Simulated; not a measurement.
# Is this Ta3F2 stable against decomposition?

Computed with an electronic-structure code, DFT PBE, scalar-relativistic, plane waves, PAW. All cells share a 420 eV cutoff and Γ-centred k meshes spaced about 0.3 Å⁻¹ or finer (0.25 for metals, 2π included). No spin polarisation.

The zero of energy is the elements' standard structures at the same level (F₂ as a molecule); no fitted shifts are applied.

Temperature and zero-point effects are left out. Weakly bound directions are ill-defined at this level, which has no dispersion term (TaF5 C2/m). Spin–orbit coupling, which can matter for Ta, is left out. In Ta3F2 P-1 an odd number of electrons in the primitive cell allows no gap without spin; a larger cell or a magnetic state could open one. A magnetic state wasn't ruled out in cells without spin, among them Ta3F2 P-1.

The competitors are the elements and 2 reference phases of this chemical system (from databases or known types: TaF3, TaF5), relaxed at the same level; other known phases may be missing.

The candidate was reached from: a relaxed cell, shaken at random and relaxed again.

```cif
data_structure
_symmetry_space_group_name_H-M 'P-1'
_symmetry_Int_Tables_number 2
_cell_length_a 2.8912
_cell_length_b 2.8914
_cell_length_c 10.7348
_cell_angle_alpha 85.521
_cell_angle_beta 84.651
_cell_angle_gamma 67.807
_cell_volume 82.64
loop_
_atom_site_label
_atom_site_type_symbol
_atom_site_symmetry_multiplicity
_atom_site_Wyckoff_symbol
_atom_site_fract_x
_atom_site_fract_y
_atom_site_fract_z
_atom_site_occupancy
Ta1 Ta 2 i 0.44471 0.46402 0.21585 1
Ta2 Ta 1 a 0.00000 0.00000 0.00000 1
F1 F 2 i 0.75164 0.78333 0.34988 1
```

**Question.** Where does it stand against these competitors?

**Answer.** Not stable. Its formation energy is -1.397 eV/atom. The lowest competing mixture at this composition is this:

```csv
phase,space group,source,share of atoms,ΔE_f (eV/atom)
Ta,-,element,0.5200,-0.0011
TaF5,C2/m (No. 12),Materials Project,0.4800,-3.235
```

The lowest database cell of Ta (-0.0011) lies slightly below the reference, hence the non-zero entry.

The mixture lies at -1.553 eV/atom, and the candidate lies 156 meV/atom above it (157 meV/atom from unrounded values). The candidate matches no cell in the subsets of the Crystallography Open Database and the Materials Project at hand. It is metastable at best. Phonons aren't part of this comparison.
